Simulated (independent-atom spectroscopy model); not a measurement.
FeCoRh₄S₈: ion backscattering

Material: FeCoRh₄S₈, density 5.684 g/cm³ (from a DFT-relaxed cell). Calculated for a thin film: kinematic factor at the mean atomic weight, Rutherford cross section in the laboratory frame with L'Ecuyer screening, area = atoms × cross section. Energy loss, isotope splitting and nuclear resonances are left out, resolution is ideal, and atoms about as light as the ion give no peak.

Input settings:

```yaml
task: "rbs"
elements: ["Fe", "Co", "Rh", "S"]
counts: [1, 1, 4, 8]
density: 5.684   # g/cm^3
ion: "He"
ion_energy: 2.0   # MeV
scattering_angle: 150   # deg
```

Conditions: 2 MeV ⁴He ions, scattering angle 150°.

```csv
energy (keV),assignment,relative intensity,kinematic factor,cross section (b/sr)
1252,S,24.8,0.6259,0.370
1530,Fe,8.3,0.7649,0.993
1552,Co,9.0,0.7758,1.07
1730,Rh,100.0,0.8648,2.98
```

Task: How do the shares of the listed intensity compare with the atomic fractions?

Result: Rh: 70.4 % of the intensity, 28.6 % of the atoms; S: 17.5 % of the intensity, 57.1 % of the atoms; Co: 6.3 % of the intensity, 7.1 % of the atoms; Fe: 5.9 % of the intensity, 7.1 % of the atoms. The Rutherford cross section grows roughly as Z².
